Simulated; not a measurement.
## Notes on LaSb

```
CELL_PARAMETERS angstrom
0.00000 3.21173 3.21173
3.21173 0.00000 3.21173
3.21173 3.21173 0.00000
ATOMIC_POSITIONS crystal
La 0.50000 0.50000 0.50000
Sb 0.00000 0.00000 0.00000
```

Level: r2SCAN, no spin polarisation; 500 eV; 7×7×7 Γ-centred mesh; cold occupations (width 0.0517 eV); the program, fixed geometry.

Contacts: La–Sb at 3.21 Å: least valence density 0.21 e/Å³ and ELF 0.33 there. Both are smooth PAW fields, read partly inside the augmentation spheres.
Stress: The pressure is 4.1 GPa (compression positive), so with the atoms held at these fractions the cell would first expand.
Formation energy: -1.51 eV an atom against the elements' usual phases (free molecules for gases, crystals otherwise, with no correction for O₂ or N₂), so it is bound against them; other compounds may still compete. Relaxing would lower it.
Charges: Bader charges in e: La +1.57, Sb -1.57. In the mean La gives up most and Sb takes most.
Electronic structure: It is a metal, with about 0.13 states/eV a cell as the mean within 0.25 eV of the Fermi level, mostly Sb p (59 %), La d (24 %) and La f (15 %).

Origin: a known structure type with other elements, at an estimated volume, so it need not be a known compound. Caveats: f levels without a U or exact exchange are poorly placed.

Cost: the run behind this (2 atoms in its input) needed 17 s of wall time on one thread (processor not recorded). The program was a development build.
